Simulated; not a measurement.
# AgI, first-principles data

AgI:
```
CELL_PARAMETERS angstrom
      4.47283     0.00000     0.00000
     -2.23641     3.87358     0.00000
      0.00000     0.00000    14.96926
ATOMIC_POSITIONS crystal
  Ag 0.00000 0.00000 0.32295
  Ag 0.00000 0.00000 0.82295
  Ag 0.66667 0.33333 0.42712
  Ag 0.33333 0.66667 0.92712
  I  0.00000 0.00000 0.01449
  I  0.00000 0.00000 0.51449
  I  0.66667 0.33333 0.23544
  I  0.33333 0.66667 0.73544
```

Space group P6_3mc (No. 186); conventional cell a = b = 4.473 Å, c = 14.969 Å, α = β = 90.00°, γ = 120.00°.

Method: r²SCAN+D4 in a plane-wave PAW code. Structure relaxed to zero pressure with the same functional. Other levels are named where they apply.

**Cell and energy**

```yaml
volume_per_atom: 32.42 Å³
density: 6.01 g/cm³
Formation energy from the elements (no fitted shifts): -0.29 eV/atom
```

**Electronic structure**

```yaml
band_gap: 1.97 eV (direct)
valence_band_maximum: at Γ
conduction_band_minimum: at Γ
electron_effective_mass: 0.20, 0.28, 0.28 mₑ (principal values)
Electron effective mass with spin–orbit coupling: 0.20, 0.28, 0.28 mₑ (principal values)
Hole effective mass, band 1 of 2 at the edge: 4.1 along x, 2.1 along z (mₑ)
Hole effective mass, band 2 of 2 at the edge: 0.27 along x, 2.1 along z (mₑ)
Hole effective mass with spin–orbit coupling: 0.40, 0.40, 1.9 mₑ (principal values)
HSE06 gap on the r²SCAN+D4 cell: 2.57 eV
Gap with spin–orbit coupling: 1.69 eV
```

**Mechanics**

```yaml
Bulk modulus (Birch–Murnaghan fit): 15.8 GPa
Pressure derivative B′: 10.3
Elastic constants (relaxed ions, GPa): C11 = 31.4, C12 = 20.0, C13 = 8.4, C33 = 22.6, C44 = 5.3
mechanical_stability: stable (all eigenvalues of C positive)
hill_bulk_and_shear_moduli: 16.9 and 6.3 GPa
Young's modulus: 16.8 GPa
Poisson's ratio: 0.34
debye_temperature_from_the_elastic_constants: 107 K
```

**Phonons**

```yaml
Highest zone-centre frequency (without LO–TO term): 132 cm^-1
zone_centre_stability: no imaginary mode at Γ
```

**Charges**

```yaml
bader_charges: Ag +0.31, I -0.31 e
```

The first step of the workflow began from a Materials Project structure, measured or hypothetical. Its sites differ from those of the usual phase in this space group: another stacking or structure type. The r²SCAN+D4 relaxation kept the symmetry of its start. The run is not spin-polarised. The references are the lowest solids computed at this level, not always the standard phases. Spin–orbit coupling is left out wherever it is not named.

Potentials: the later of the program's two PAW sets.
